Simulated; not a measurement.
Input for the program (plane-wave DFT, PAW):

```yaml
crystal:
  lattice:
    - [3.8020406395, 0.0, 0.0]
    - [0.0, 3.8020406395, 0.0]
    - [0.0, 0.0, 5.8624465181]
  atoms:
    - { symbol: Mg, position: [0.5, 0.5, 0.5] }
    - { symbol: Cd, position: [0.0, 0.0, 0.0] }
    - { symbol: S, position: [0.0, 0.0, 0.5] }
    - { symbol: S, position: [0.5, 0.5, 0.0] }
basis:
  ecutwfc: 420
kpoints:
  mp_grid: { grid: [8, 8, 6] }
hamiltonian:
  xc: pbesol
scf:
  occupations: { method: gaussian, width: 0.02 }
output:
  forces: true
  stress: true
  eigenvalues: true
```

Launched with
```bash
dft run input.yaml --threads 1 --pin off --max-ram 1331MiB --backend cpu --events-out ev --progress --plain --runs-dir out
```

Level of theory: DFT PBEsol, scalar-relativistic, plane waves, PAW.

Abridged output:

```
Pseudopotentials: kind: paw
Pseudopotential: Mg, paw, valence charge 10, recommended cutoff 420 eV (normal)
Pseudopotential: Cd, paw, valence charge 20, recommended cutoff 420 eV (normal)
Pseudopotential: S, paw, valence charge 6, recommended cutoff 420 eV (normal)
Functional definition: PBEsol
Crystal: 4 atoms, lattice volume = 84.745 Å³
Basis set: ecut = 420 eV, 1651 PW (Γ), exchange–correlation on 54×54×80 points (8 copies of the dense FFT grid, shifted against one another)
Bands: 26, of which v1, the nominal top of the filled ones, is band 21 counted from 1 (20 counted from 0)
Symmetry: 16 space group operations
Space group: P4/mmm (ITA 123), of the structure as read, at distance tolerance 4.4e-5 Å
k-points: 60 of 384
Initial density: superposition of atomic densities (neutral atoms: chi_scale 0, normalization atom), corrected by the library's trained network
Initial wavefunctions: pseudopotential atomic-orbital guess
Functional: x = pbesol(κ = 0.804, μ = 0.12345679), c = pbesol(β = 0.046)
SCF iter   1: F=—  HF=-11869.587067 eV  |F-HF|=—  |Δ(HF+E_count)|=         —  Δρ=4.82e-3  dr2=2.76e-2  ethr=1.77e-3  ⟨swp⟩=6.3  Hψ=6768  notcnv=0
SCF iter   2: F=—  HF=-11869.580262 eV  |F-HF|=—  |Δ(HF+E_count)|=   6.81e-3  Δρ=1.90e-3  dr2=4.80e-3  ethr=6.58e-5  ⟨swp⟩=2.7  Hψ=2908  notcnv=0  defer=59
SCF iter   3: F=—  HF=-11869.579151 eV  |F-HF|=—  |Δ(HF+E_count)|=   1.11e-3  Δρ=4.90e-4  dr2=2.22e-4  ethr=1.14e-5  ⟨swp⟩=2.0  Hψ=2395  notcnv=0  defer=59
SCF iter   4: F=—  HF=-11869.579178 eV  |F-HF|=—  |Δ(HF+E_count)|=   2.66e-5  Δρ=1.86e-4  dr2=2.88e-5  ethr=5.29e-7  ⟨swp⟩=2.1  Hψ=1874  notcnv=0  defer=59
SCF iter   5: F=—  HF=-11869.579260 eV  |F-HF|=—  |Δ(HF+E_count)|=   8.22e-5  Δρ=3.38e-5  dr2=7.86e-7  ethr=6.85e-8  ⟨swp⟩=2.3  Hψ=2322  notcnv=0  defer=59
SCF iter   6: F=-11869.579261 eV  HF=-11869.579261 eV  |F-HF|=2.99e-9  |Δ(HF+E_count)|=   8.27e-7  Δρ=7.05e-6  dr2=4.28e-8  ethr=2.38e-10  ⟨swp⟩=8.7  Hψ=6924  notcnv=0
SCF 1 converged in 6 iterations: F = -11869.579261 eV  dr2 = 4.28e-8
SCF converged after 6 iterations
Free energy (F): -11869.579261 eV
Harris-Foulkes:  -11869.579261 eV  (|F-HF|=2.99e-9)
Internal energy: -11869.579136 eV  (E = F + TS)
E sigma→0 (E₀):  -11869.579198 eV
Entropy (-TS):   -0.000125 eV (-0.031 meV/atom)
Fermi energy:    7.125878 eV
--- Per-component energies (eV) ---
  E_band       = -837.607498
  E_kinetic    = 790.803169
  E_local      = -5671.170989  (includes V_loc(G=0)·N_el)
  E_nonlocal   = 190.489597
  E_hartree    = 2431.514420
  E_xc         = -394.885144
  E_vxc        = -431.024830  (∫ρ·V_xc dr)
  E_paw        = -5465.239182  (= ΣΔE_a)
  E_vpaw       = -579.739970  (= ΣTr[D̂ρ^β])
  E_aug_tail   = 0.000009  (compensation charges beyond the density's cutoff)
  E_ewald      = -3751.615737
  E_core_change = 0.524721  (= ΣΔE_core)
  E_smearing   = -0.000125  (= −TS)
--- Forces (eV/Å), atoms counted from 1 ---
  atom   1  Mg     0.00000000     0.00000000     0.00000000
  atom   2  Cd     0.00000000     0.00000000     0.00000000
  atom   3  S      0.00000000     0.00000000     0.00000000
  atom   4  S      0.00000000     0.00000000     0.00000000
--- Stress (GPa, compression-positive) ---
       -5.970178       0.000000       0.000000
        0.000000      -5.970178       0.000000
        0.000000       0.000000      -8.766446
  P = ⅓ Tr σ = -6.9023 GPa (-69.023 kbar)
--- Band table (eV; the first three rows and the last of 60) ---
  k-point 0: bands = ["-94.5019", "-68.2645", "-55.6164", "-55.5993", "-55.5993", "-35.2226", "-35.1921", "-35.1921", "-5.5315", "-4.6098", "-0.7522", "-0.5975", "-0.4758", "-0.4758", "-0.2039", "3.0019", "5.1696", "5.1696", "6.2371", "6.2371", "6.5789", "7.5231", "8.9484", "11.9876", "15.0941", "15.3645"]
  k-point 1: bands = ["-94.5019", "-68.2645", "-55.6164", "-55.5993", "-55.5993", "-35.2226", "-35.1921", "-35.1921", "-5.4829", "-4.6547", "-0.7521", "-0.5975", "-0.4778", "-0.4778", "-0.3072", "3.2183", "5.2279", "5.2279", "6.0025", "6.1681", "6.1681", "8.0287", "9.3549", "12.0467", "14.7674", "14.7768"]
  k-point 2: bands = ["-94.5019", "-68.2645", "-55.6164", "-55.5993", "-55.5993", "-35.2226", "-35.1921", "-35.1921", "-5.3617", "-4.7690", "-0.7518", "-0.5975", "-0.4888", "-0.4817", "-0.4817", "3.7388", "5.1813", "5.3806", "5.3806", "5.9943", "5.9943", "8.8086", "10.1692", "12.1888", "13.2572", "14.2367"]
  k-point 59: bands = ["-94.5018", "-68.2644", "-55.6163", "-55.6004", "-55.6004", "-35.2224", "-35.1939", "-35.1939", "-4.7190", "-4.0571", "-0.6159", "-0.5941", "-0.5941", "-0.3376", "0.2830", "3.4772", "3.4772", "3.8926", "3.8926", "4.5410", "4.8575", "9.4914", "10.4879", "13.0776", "13.3695", "13.5712"]
```

The calculation finished and met its thresholds.

The smearing is narrow for a metal on this mesh.

Cost: the PBEsol single point behind this (4 atoms in its input) took 5 s of wall time on one thread (processor not recorded). The program was a development build.
